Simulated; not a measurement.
# SnC: computed property card

SnC:
```
SnC
1.0
    0.00000     2.51688     2.51688
    2.51688     0.00000     2.51688
    2.51688     2.51688     0.00000
Sn C
1 1
Cartesian
  0.00000   0.00000   0.00000
  1.25844   1.25844   1.25844
```

Space group F-43m (No. 216), zinc blende; conventional cell a = 5.0338 Å, b = 5.0338 Å, c = 5.0338 Å, α = 90.00°, β = 90.00°, γ = 90.00°.

Method: PBEsol (plane waves, PAW). The cell and atoms are relaxed at this level. Other levels are named where they apply.

Cell and energy:

```json
{
 "volume_per_atom": "15.94 Å³",
 "density": "6.81 g/cm³",
 "Formation energy from the elements (no fitted shifts)": "0.78 eV/atom"
}
```

Electronic structure:

```json
{
  "band_gap": "0.77 eV (direct)",
  "valence_band_maximum": "at Γ",
  "conduction_band_minimum": "at Γ",
  "electron_effective_mass": "0.077 mₑ (isotropic)",
  "Electron effective mass with spin–orbit coupling": "0.078 mₑ (isotropic)",
  "Weight of the conduction-edge state by species (Voronoi cells)": "C 55 %, Sn 45 %",
  "Hole effective mass, band 1 of 3 at the edge": "0.49 along [100], 3.2 along [110], 1.1 along [111] (mₑ)",
  "Hole effective mass, band 2 of 3 at the edge": "0.49 along [100], 0.49 along [110], 1.1 along [111] (mₑ)",
  "Hole effective mass, band 3 of 3 at the edge": "0.076 along [100], 0.067 along [110], 0.065 along [111] (mₑ)",
  "Weight of the valence-edge state by species (Voronoi cells)": "C 85 %, Sn 15 %",
  "HSE06 gap on the PBEsol cell": "1.61 eV",
  "Gap with spin–orbit coupling": "0.76 eV"
}
```

Mechanics:

```json
{
 "Bulk modulus (Birch–Murnaghan fit)": "135 GPa",
 "Pressure derivative B′": "4.6",
 "Elastic constants (relaxed ions, GPa)": "C11 = 210, C12 = 97.6, C44 = 118",
 "mechanical_stability": "stable (all eigenvalues of C positive)",
 "hill_bulk_and_shear_moduli": "135 and 87.5 GPa",
 "Young's modulus": "216 GPa",
 "Poisson's ratio": "0.23",
 "debye_temperature_from_the_elastic_constants": "470 K",
 "Piezoelectric stress constants (proper, relaxed ions, C/m²)": "e14 = e25 = e36 = 0.19"
}
```

Dielectric response:

```json
{
 "Electronic dielectric constant ε∞ (DFPT)": "10.3",
 "Born charges (a third of the trace)": "Sn +2.91, C -2.91 e",
 "Largest static χ(2) component": "70 pm/V"
}
```

Phonons:

```json
{
  "Highest zone-centre frequency (without LO–TO term)": "554 cm⁻¹",
  "zone_centre_stability": "no imaginary mode at Γ"
}
```

The start of the workflow was typed in or built on a structure type; neither database checked (COD, Materials Project) lists it. Its standing as an ambient phase is unchecked. Symmetry was held in the PBEsol relaxation. Its formation energy is positive at this level, so the cell may be metastable or incomplete. The references are the lowest solids computed at this level, not always the standard phases. Spin–orbit coupling is left out wherever it is not named.

Potentials: the earlier of the program's two PAW sets. The files were generated under PBE; for other functionals the program regenerates the frozen cores, and for LDA and PBEsol the local potential too.
